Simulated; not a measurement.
**Property card for Zr₂SiN**

Zr₂SiN:
```
Zr2SiN
1.0
    3.26239     0.00000     0.00000
   -1.63120     2.82531     0.00000
    0.00000     0.00000    13.41913
Zr Si N
4 2 2
Direct
  0.66667   0.33333   0.59579
  0.33333   0.66667   0.40421
  0.33333   0.66667   0.09579
  0.66667   0.33333   0.90421
  0.66667   0.33333   0.25000
  0.33333   0.66667   0.75000
  0.00000   0.00000   0.50000
  0.00000   0.00000   0.00000
```

Space group P6_3/mmc (No. 194); conventional cell a = 3.262 Å, b = 3.262 Å, c = 13.419 Å, α = 90.00°, β = 90.00°, γ = 120.00°.

Method: the unnamed program at the r²SCAN level (PAW). Geometry: relaxed at this level of theory. Other levels are named where they apply.

**Cell and energy**

```
Property                                                        Value
-----------------------------------------------------  --------------
Volume per atom                                              15.46 Å³
Density                                                    6.03 g/cm³
Formation energy from the elements (no fitted shifts)  -1239 meV/atom
```

**Electronic structure**

```
Item                                                                        Result
------------------------------------  --------------------------------------------
Electronic character                                             metallic (no gap)
Density of states at the Fermi level  0.40 states/eV per atom (mean over ±0.08 eV)
Gap with spin–orbit coupling                                       none (metallic)
```

**Mechanics**

```
Item                                                                                         Result
--------------------------------------------  -----------------------------------------------------
Bulk modulus (Birch–Murnaghan fit)                                                          169 GPa
Pressure derivative B′                                                                          4.1
Elastic constants (relaxed ions, GPa)         C11 = 240, C12 = 110, C13 = 142, C33 = 296, C44 = 135
Mechanical stability                                         stable (all eigenvalues of C positive)
Hill bulk and shear moduli                                                         171 and 86.5 GPa
Young's modulus                                                                             222 GPa
Poisson's ratio                                                                                0.28
Debye temperature from the elastic constants                                                  505 K
```

**Charges**

```
Property                               Value
-------------  -----------------------------
Bader charges  Zr +1.61, Si -1.28, N -1.93 e
```

The start of the workflow was typed in or built on a structure type; neither database checked (COD, Materials Project) lists it. Its standing as an ambient phase is unchecked. The r²SCAN relaxation kept the symmetry of its start; whether a distortion lowers the energy is not shown. The run is not spin-polarised. As this level gives no gap, shear constants depend on the k-mesh and smearing (Fermi–Dirac, 0.1 eV here). On the denser mesh and wider smearing of the elastic run this cell carries a stress of 0.3 GPa. The references are the lowest solids computed at this level, not always the standard phases (solids in place of the gases). Spin–orbit coupling is left out wherever it is not named.

Potentials: the earlier of the program's two PAW sets. The files were generated under PBE; for other functionals the program regenerates the frozen cores, and for LDA and PBEsol the local potential too.
